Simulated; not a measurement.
Au (fcc (Cu type), Fm-3m) at seven volumes, PBEsol in a plane-wave PAW code, scaled uniformly. One row is withheld.

| V (Å³/atom) | P (GPa) |
|---|---|
| 15.470 | 21.61 |
| 15.980 | 12.89 |
| 16.490 | ? |
| 17.000 | 0.00 |
| 17.510 | -4.71 |
| 18.020 | -8.54 |
| 18.530 | -11.67 |

Problem. Fit the shown pressures and predict the withheld one.

Solution. P = (3/2)B₀(x^(7/2) − x^(5/2))[1 + (3/4)(B′ − 4)(x − 1)] with x = (V₀/V)^(2/3). Least squares on the six rows gives V₀ = 17.000 Å³/atom, B₀ = 174 GPa, B′ = 5.83. At V = 16.490, x = 1.0205 and P = 5.79 GPa. The run itself gave 5.78 GPa.

The PBEsol relaxation kept the symmetry of its start; phonons on a q-mesh show no instability. Spin–orbit coupling is left out wherever it is not named.

Potentials: the earlier of the program's two PAW sets. The files were generated under PBE; for other functionals the program regenerates the frozen cores, and for LDA and PBEsol the local potential too.
